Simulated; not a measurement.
## Computed properties of Pr

Pr:
```
Pr
1.0
    3.19883     0.00000     0.00000
   -1.59942     2.77027     0.00000
    0.00000     0.00000    10.58682
Pr
4
Cartesian
  0.00000   0.00000   0.00000
  0.00000   0.00000   5.29341
  0.00000   1.84685   2.64670
  1.59942   0.92342   7.94011
```
Starting moments (μB, in the order of the atoms Pr Pr Pr Pr): 2.0 2.0 2.1 2.1.

Space group P6_3/mmc (No. 194), dhcp (α-La type); conventional cell a = b = 3.1988 Å, c = 10.5868 Å, α = β = 90.00°, γ = 120.00°.

Method: plane-wave PAW PBEsol. The cell and atoms are relaxed at this level. Other levels are named where they apply.

### Cell and energy

| Item | Value |
|---|---|
| Volume per atom | 23.45 Å³ |
| Density | 9.98 g/cm³ |

### Electronic structure

| Item | Value |
|---|---|
| Electronic character | metallic (no gap) |
| Density of states at the Fermi level | 6.5 states/eV per atom (mean over ±0.08 eV) |

### Magnetism

| Quantity | Result |
|---|---|
| Magnetic order | ferromagnetic |
| Net moment | 2.06 μB per atom |

The cell was relaxed with PBEsol under the symmetry of its start. Spin order of the final state: ferromagnetic, chosen from 5 collinear starts compared on coarse meshes (ties went to the first, and starts can fall back to one state), not a proven ground state. The volume lies over 15 % below that of the usual cell of this phase: another minimum, or an error of the functional. The 4f shell is in the valence, and the state reached may lie above the lowest one. No Hubbard U is applied. Axis ratios of metals converge slowly with the k-mesh, so a and c are less sure than the volume. Scalar-relativistic: spin–orbit coupling is off unless named, which matters more the heavier the elements.

Potentials: the later of the program's two PAW sets.
